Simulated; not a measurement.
Sn:
```xyz
6
Lattice="-4.0338 4.0338 4.0338 4.0338 -4.0338 4.0338 4.0338 4.0338 -4.0338" Properties=species:S:1:pos:R:3 pbc="T T T"
Sn     2.0169     0.0000     4.0338
Sn     4.0338     2.0169     0.0000
Sn     0.0000     2.0169     4.0338
Sn     2.0169     4.0338     0.0000
Sn     4.0338     0.0000     2.0169
Sn     0.0000     4.0338     2.0169
```

Relaxed with PBEsol. Special points in fractions of this cell's reciprocal vectors: Γ (0.000, 0.000, 0.000); H (0.500, -0.500, 0.500); N (0.000, 0.000, 0.500); P (0.250, 0.250, 0.250).

List the band energies nearest the Fermi level at these points for the unnamed program at the PBEsol level (PAW).

In eV from the Fermi level; about four levels below and three above (degenerate sets whole), none deeper than 8.9 eV; points with the same levels are listed once.

```
k                                below                     above
-  -----------------------------------  ------------------------
Γ  -2.11 -2.11 -2.11 -1.67 -1.67 -1.67  1.13 1.13 2.11 2.11 2.11
H              -1.01 -0.05 -0.05 -0.05            0.14 0.14 0.14
N              -2.66 -1.60 -1.08 -0.65            0.82 1.26 1.98
P        -2.19 -2.19 -2.19 -1.45 -1.45            1.84 1.84 1.84
```

Space group Im-3m. The start of the workflow was typed in or built on a structure type; the Crystallography Open Database copy checked does not list it. It is not the phase usual at ambient conditions (space group No. 141). The PBEsol relaxation kept the symmetry of its start; whether a distortion lowers the energy is not shown. The volume moved by 32 % from the start of the relaxation. The Fermi level of a semimetal is unsure by some 0.05 eV on such meshes. Scalar-relativistic: spin–orbit coupling is off unless named, which matters more the heavier the elements.

Potentials: the earlier of the program's two PAW sets. The files were generated under PBE; for other functionals the program regenerates the frozen cores, and for LDA and PBEsol the local potential too.
